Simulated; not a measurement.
KNbO₃:
Space group P4mm (No. 99); a = b = 3.993 Å, c = 4.221 Å, α = β = γ = 90.00°

| atom | site | symmetry | x | y | z |
|---|---|---|---|---|---|
| Nb | 1b | 4mm | 0.5000 | 0.5000 | 0.4585 |
| K | 1a | 4mm | 0.0000 | 0.0000 | 0.9409 |
| O | 1b | 4mm | 0.5000 | 0.5000 | 0.8930 |
| O | 2c | 2mm. | 0.0000 | 0.5000 | 0.4068 |

Relaxed at zero pressure with PBE in a plane-wave PAW code.

Q: The volume is lowered by 3 % and shape and atoms relax at that volume. What pressure results, and how do the axes share the change?

A: 2.8 GPa; a -0.2 %, b -0.2 %, c -2.6 %; the energy rises by 3 meV/atom.

Q: Give the new structure.

A: 
Space group P4mm (No. 99); a = 3.9842 Å, b = 3.9842 Å, c = 4.1128 Å, α = 90.00°, β = 90.00°, γ = 90.00°

```json
[
 {"atom": "Nb", "site": "1b", "symmetry": "4mm", "x": "0.5000", "y": "0.5000", "z": "0.4519"},
 {"atom": "K", "site": "1a", "symmetry": "4mm", "x": "0.0000", "y": "0.0000", "z": "0.9350"},
 {"atom": "O", "site": "1b", "symmetry": "4mm", "x": "0.5000", "y": "0.5000", "z": "0.9023"},
 {"atom": "O", "site": "2c", "symmetry": "2mm.", "x": "0.0000", "y": "0.5000", "z": "0.4083"}
]
```

The phase is kept; no other phase was compared at this pressure.

This is a known high-temperature phase of the composition, computed here at zero pressure and temperature. The cell was relaxed with PBE under the symmetry of its start; its stability against distortions is not shown here. No spin polarisation was allowed.

Potentials: the later of the program's two PAW sets.
